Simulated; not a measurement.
P:
```cif
data_P
_chemical_formula_sum 'P1'
_space_group_name_H-M_alt 'Pm-3m'
_space_group_IT_number 221
_space_group_name_Hall '-P 4 2 3'
_cell_length_a 2.44238
_cell_length_b 2.44238
_cell_length_c 2.44238
_cell_angle_alpha 90.000
_cell_angle_beta 90.000
_cell_angle_gamma 90.000
loop_
_atom_site_label
_atom_site_type_symbol
_atom_site_symmetry_multiplicity
_atom_site_Wyckoff_symbol
_atom_site_fract_x
_atom_site_fract_y
_atom_site_fract_z
_atom_site_occupancy
P1 P 1 a 0.00000 0.00000 0.00000 1
```

Relaxed with plane-wave PAW PBE. Indices refer to the conventional cell of Pm-3m, a = 2.442 Å, b = 2.442 Å, c = 2.442 Å, α = 90.00°, β = 90.00°, γ = 90.00°.

### Question
Simulate the powder diffraction pattern (Cu Kα, λ = 1.54184 Å; lines above 1 %) up to 2θ = 90°.

### Answer
Simulated powder pattern, Cu Kα, λ = 1.54184 Å (kinematic, ideal powder, no thermal factors, no anomalous dispersion; the 30 strongest lines at most, above 1 %, up to 2θ = 90°):

| 2θ (°) | d (Å) | I/Imax (%) | hkl |
|---|---|---|---|
| 36.80 | 2.442 | 100 | (100) |
| 53.02 | 1.727 | 64 | (110) |
| 66.28 | 1.410 | 22 | (111) |
| 78.29 | 1.221 | 10 | (200) |
| 89.79 | 1.092 | 31 | (210) |

This is a known high-pressure phase of the composition, computed here at zero pressure and temperature. The PBE relaxation kept the symmetry of its start; whether a distortion lowers the energy is not shown.

Potentials: the later of the program's two PAW sets.
